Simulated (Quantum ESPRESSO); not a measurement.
**Kohn-Sham bands of Te$_{2}$Mo monolayer**

```xyz
3
Lattice="3.5656 0.0000 0.0000 -1.7828 3.0879 0.0000 0.0000 0.0000 17.5793" Properties=species:S:1:pos:R:3 pbc="T T F"
Te     1.7828    -1.0293    -1.7897
Te     1.7828    -1.0293     1.7897
Mo    -1.7828     1.0293     0.0000
```

Structure: Materials Project mp-602, symmetrised, not relaxed again. Method: PBEsol plane waves in Quantum ESPRESSO 7.5 (PseudoDojo norm-conserving files, 66 Ry, no spin polarisation, no spin-orbit coupling), Bloch states on a 12×12×1 mesh through Γ, Wannier90 4.0.1. Density: 12×12×1 mesh, cold smearing 0.01 Ry. The layer is cut from the bulk entry, unrelaxed, and repeats every 17.6 Å along c. Spin-orbit coupling is left out although heavy elements are present.

### Question
List the Kohn-Sham levels between −8 and 4.0 eV relative to the valence-band maximum at the high-symmetry points, as a band run of pw.x on that density gives them (levels within 2 meV counted together).

### Answer
| point | k (reciprocal lattice) | levels (eV) |
|---|---|---|
| Γ | 0.000 0.000 0.000 | -4.90, -1.69 (×2), -1.60, -0.90 (×2), -0.37, 3.05 (×2), 3.33 (×2) |
| M | 0.500 0.000 0.000 | -5.32, -4.44, -3.28, -2.29, -1.53, -0.71, -0.35, 1.38, 1.73, 3.30, 3.70, 3.96 |
| K | 0.333 0.333 0.000 | -4.44, -4.29, -3.75, -2.90, -2.86, -1.64, 0.00, 1.04, 1.96, 2.52, 4.03 |
